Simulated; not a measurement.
# Field gradients of MgCrInS4 from run to run

Cell of run 1: a computed structure from the Materials Project (it need not be an observed phase), atoms as given.

Space group Imma (No. 74); a = 7.3672, b = 7.5164, c = 10.6154 Å.

| site | Wyckoff | site symmetry | x | y | z |
| --- | --- | --- | --- | --- | --- |
| Mg | 4e | mm2 | 0.5000 | 0.2500 | 0.3742 |
| Cr | 4d | .2/m. | 0.7500 | 0.7500 | 0.2500 |
| In | 4b | 2/m.. | 0.5000 | 0.5000 | 0.0000 |
| S7 | 8h | m.. | 0.5000 | 0.9680 | 0.2491 |
| S8 | 8i | .m. | 0.2430 | 0.7500 | 0.4791 |

One atom of each set is listed; the run and its k-mesh use a cell of 14 atoms with edges of 7.47, 7.47, 7.47 Å.

All runs are DFT with the program (plane waves and PAW, scalar-relativistic unless spin–orbit coupling is named, Γ-centred meshes, Fermi–Dirac smearing where given) in this cell. Start moments of run 1 as typed (μB): 3 on each Cr, none on the rest.

Run 1: PBE, parallel start moments, atoms as given; 420 eV, 5×5×5 k-points, smearing 0.02 eV.
Run 2: r2SCAN, parallel start moments, atoms as given; 500 eV, 5×5×5 k-points, smearing 0.02 eV.
Run 3: PBE, parallel start moments, atoms as given; 300 eV, 5×5×5 k-points, smearing 0.02 eV; this cutoff lies below the one recommended for these PAW files.

```json
{"run": "1", "Cr V_zz (η)": "-1.21 (0.68)", "S7 V_zz (η)": "-1.89 (0.39)", "S8 V_zz (η)": "1.41 (0.96)", "absolute moment (μB)": "6.9"}
{"run": "2", "Cr V_zz (η)": "?", "S7 V_zz (η)": "?", "S8 V_zz (η)": "?", "absolute moment (μB)": "?"}
{"run": "3", "Cr V_zz (η)": "-1.19 (0.69)", "S7 V_zz (η)": "-1.92 (0.38)", "S8 V_zz (η)": "1.43 (0.94)", "absolute moment (μB)": "6.9"}
```

V_zz in 10²¹ V/m²; 3 of the 5 sets of like atoms are followed.

(1) Estimate the row of run 2.

## Answers

(1) Cr: -1.08 (0.73); S7: -1.86 (0.28); S8: -1.52 (0.94); absolute moment (μB): 7.1. It lies nearest to run 1, from whose tensors on these sites it differs by 0.20 at most (largest principal value of the difference, on S7). Taken one at a time, the functional (r2SCAN with its higher cutoff) moves the tensors on these sites by up to 0.20 (largest principal value of the change, on S7), the cutoff by 0.03 (Cr). On some sites the largest principal value moves to another axis from run to run, and the sign of V_zz can flip with it. On S8 η is near 1, so the change of sign is little more than a relabelling of axes.

Without spin–orbit coupling (the program notes it for In) the gradients can shift by some per cent, and by up to a factor of two, as the program warns. The magnetic order is the one that the run reached from its start moments, not necessarily the measured one. Without spin–orbit coupling (the program notes it for In) the gradients can shift by some per cent, and by up to a factor of two, as the program warns. For runs 1, 2, 3: All moments are parallel here, as the start or the cell imposes; many such compounds order antiparallel, where fields and spin densities carried over to other atoms largely cancel. In run 2 the program didn't check the stability of the electronic state in full, so a lower one may lie near.

Run times: 3 timed runs behind this (inputs of 14 atoms) took 78 s to 4.8 min of wall time each, on one thread of Arm Neoverse V2. Launch command: `dft run input.yaml --threads 1 --pin off --max-ram 3072MiB --backend cpu --events-out ev --progress --plain --runs-dir out`. The hosts were shared, and the program was a development build.
